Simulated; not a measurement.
**Pa2Ge in the antifluorite structure**

The computed numbers are results of LDA, scalar-relativistic (collinear spin) in a plane-wave PAW code at 420 eV, 8×8×8 k-mesh, Gaussian smearing of 0.05 eV. The datasets are the program's generated set soft_2.

```yaml
crystal:
  lattice:
    - [0.00000, 3.30625, 3.30625]
    - [3.30625, 0.00000, 3.30625]
    - [3.30625, 3.30625, 0.00000]
  atoms:
    - { symbol: Pa, position: [0.25000, 0.25000, 0.25000] }
    - { symbol: Pa, position: [0.75000, 0.75000, 0.75000] }
    - { symbol: Ge, position: [0.00000, 0.00000, 0.00000] }
```

This is a trial structure made by placing the elements on a prototype's sites, so it needn't be the stable form.

Magnetic state: non-magnetic, site spin moments none.

Path: Γ–X–U | K–Γ–L–W–X, with Γ = (0.000, 0.000, 0.000), X = (0.500, 0.000, 0.500), U = (0.625, 0.250, 0.625), K = (0.375, 0.375, 0.750), L = (0.500, 0.500, 0.500), W = (0.500, 0.250, 0.750) in reciprocal vectors of the calculation's cell.

**Question.** Is it a metal or an insulator, and if it has a gap, where are the band edges on this path?

**Answer.** A metal: bands cross the Fermi level.

Levels between -5 and 3 eV from the Fermi level at the path's named points (both spins alike):
| point | below E_F (eV) | above E_F (eV) |
| --- | --- | --- |
| Γ | -4.13 -4.13 -4.13 -2.01 -2.01 -1.37 | 0.61 0.61 0.61 0.84 0.84 0.84 0.94 0.94 0.94 1.38 1.52 1.52 1.52 |
| X | -4.47 -1.44 -1.44 -1.30 -0.95 -0.81 -0.29 | 0.56 0.75 0.75 0.80 0.82 0.82 1.14 1.14 1.15 1.69 1.80 1.80 1.90 2.97 2.97 |
| U and K | -3.50 -2.53 -2.00 -1.49 -0.39 -0.18 | 0.04 0.44 0.45 0.70 0.73 0.98 1.00 1.04 1.18 1.35 1.58 1.79 1.99 2.00 |
| L | -2.68 -2.68 -2.49 -0.63 -0.49 -0.49 | 0.09 0.21 0.21 0.27 0.27 0.81 1.00 1.03 1.10 1.55 1.55 2.40 2.40 2.76 |
| W | -3.00 -3.00 -2.60 -0.77 -0.31 | 0.11 0.11 0.29 0.29 0.65 0.88 0.88 0.94 0.98 1.20 1.74 1.74 1.81 1.83 1.92 2.82 2.82 |

Spin–orbit coupling, which matters for such heavy elements, is left out. The starting moments died out; a magnetic state reached from other starts isn't excluded.

Run time: the run behind this (3 atoms in its input, 2 SCF iterations) needed 20 s of wall time on 4 threads (processor not recorded). The program was a development build.
